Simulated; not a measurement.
In the unnamed program at the PBE+D3(BJ) level (PAW), TiTe2 in the CdI2 type structure (P-3m1) relaxes to a = 3.698 Å, c = 6.383 Å. Ti has 6 nearest neighbours from 2.75 Å (octahedral); Te has 3 nearest neighbours from 2.75 Å (trigonal pyramidal). Against the elements it lies at -0.70 eV/atom, with no fitted shifts.

Electronic character: metallic (no gap). Gap from PBE+D3(BJ) with spin–orbit coupling: none (metallic).

The bulk modulus is 39.5 GPa. The relaxed-ion elastic constants in GPa are C11 = 88.8, C12 = 23.7, C13 = 22.8, C14 = 10.3, C33 = 62.2, C44 = 27.2. The elastic constants imply a Debye temperature near 227 K. The highest mode at Γ lies at 283 cm⁻¹. Bader charges are Ti +1.33, Te -0.67 e.

Symmetry was held in the PBE+D3(BJ) relaxation. The run is not spin-polarised. As this level gives no gap, shear constants depend on the k-mesh and smearing (Fermi–Dirac, 0.1 eV here). As this level gives no gap, phonon frequencies hold no LO–TO term and depend on the k-mesh and smearing (Fermi–Dirac, 0.1 eV here). The references are the lowest solids computed at this level, not always the standard phases. Scalar-relativistic: spin–orbit coupling is off unless named, which matters more the heavier the elements.

Potentials: the later of the program's two PAW sets.
